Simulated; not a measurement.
Relaxation: Cl₂F

Input:

```yaml
crystal:
  lattice:
    - [0.0, 3.300442, 3.300442]
    - [3.300442, 0.0, 3.300442]
    - [3.300442, 3.300442, 0.0]
  atoms:
    - { symbol: Cl, position: [0.25, 0.25, 0.25] }
    - { symbol: Cl, position: [0.75, 0.75, 0.75] }
    - { symbol: F, position: [0.0, 0.0, 0.0] }
  symmetry: { tolerance: 0.0003 }
kpoints:
  mp_grid: { grid: [8, 8, 8], shift: [0, 0, 0] }
magnetization:
  spin_polarized: false
scf:
  occupations: { method: methfessel_paxton, width: 0.0347 }
  lower_state_search: "off"
hamiltonian:
  pseudopotentials: { kind: paw }
  xc: r2scan
basis:
  ecutwfc: 500
  fft_grid_basis: typed
relax:
  max_steps: 60
  cell: { p_target: 0.0 }
output:
  forces: true
  stress: true
  eigenvalues: true
  bader: true
  populations: true
  elf: true
  write_potential: true
  volumetric_format: npy
  dos:
    e_range: [-12, 8]
    de: 0.05
    projected: { site_lists: { Cl: [Cl], F: [F] } }
  write_density: true
checkpoint:
  read: saved_state
```

The command:

```bash
dft run input.yaml --threads 2 --pin off --max-ram 2560MiB --backend cpu --events-out ev --progress --plain --runs-dir out
```

Origin of the cell: a known structure type with other elements, at an estimated volume, so it need not be a known compound.

The saved state is a converged single point of the same cell.

Steps («new basis» is an SCF on plane waves selected anew at the same cell):

```
step  ΔF (meV/atom)  max force component (eV/Å)  P (GPa)  volume (Å³)  SCF iterations   step was
   1            0.0                       0.000    -5.97        71.90               5   accepted
   2         -112.8                       0.000    -4.37        61.89               7   accepted
   3         -156.5                       0.000     0.69        52.86               6   accepted
   4         -157.0                       0.000    -0.06        53.74               5   accepted
   5         -157.0                       0.000     0.00        53.66               4   accepted
   6         -155.0                       0.000     0.01        53.66               7  new basis
```

Step 1, with forces in eV/Å:

```xyz
3
Lattice="0.000 3.300 3.300 3.300 0.000 3.300 3.300 3.300 0.000" Properties=species:S:1:pos:R:3:forces:R:3 pbc="T T T" step=1
Cl    1.650    1.650    1.650    0.000    0.000    0.000
Cl    4.951    4.951    4.951    0.000    0.000    0.000
F     0.000    0.000    0.000    0.000    0.000    0.000
```

Step 2, with forces in eV/Å:

```xyz
3
Lattice="0.000 3.140 3.140 3.140 0.000 3.140 3.140 3.140 0.000" Properties=species:S:1:pos:R:3:forces:R:3 pbc="T T T" step=2
Cl    1.570    1.570    1.570    0.000    0.000    0.000
Cl    4.709    4.709    4.709    0.000    0.000    0.000
F     0.000    0.000    0.000    0.000    0.000    0.000
```

Step 3, with forces in eV/Å:

```xyz
3
Lattice="0.000 2.979 2.979 2.979 0.000 2.979 2.979 2.979 0.000" Properties=species:S:1:pos:R:3:forces:R:3 pbc="T T T" step=3
Cl    1.489    1.489    1.489    0.000    0.000    0.000
Cl    4.468    4.468    4.468    0.000    0.000    0.000
F     0.000    0.000    0.000    0.000    0.000    0.000
```

Step 6, with forces in eV/Å:

```xyz
3
Lattice="0.000 2.994 2.994 2.994 0.000 2.994 2.994 2.994 0.000" Properties=species:S:1:pos:R:3:forces:R:3 pbc="T T T" step=6
Cl    1.497    1.497    1.497    0.000    0.000    0.000
Cl    4.491    4.491    4.491    0.000    0.000    0.000
F     0.000    0.000    0.000    0.000    0.000    0.000
```

| Item | Value |
| --- | --- |
| Free energy lowered by | 155.0 meV/atom |
| Volume change | -25.37 % |
| Final pressure | 0.01 GPa |
| Relaxation steps listed | 6 |

Caveats: no moments, though an odd count or open d shells may carry them; the relaxation held the start's symmetry, so the end may be a saddle point.

The run took 21 s on 2 threads of Arm Neoverse V1 (shared host), peak memory 0.55 GiB, from a saved density.
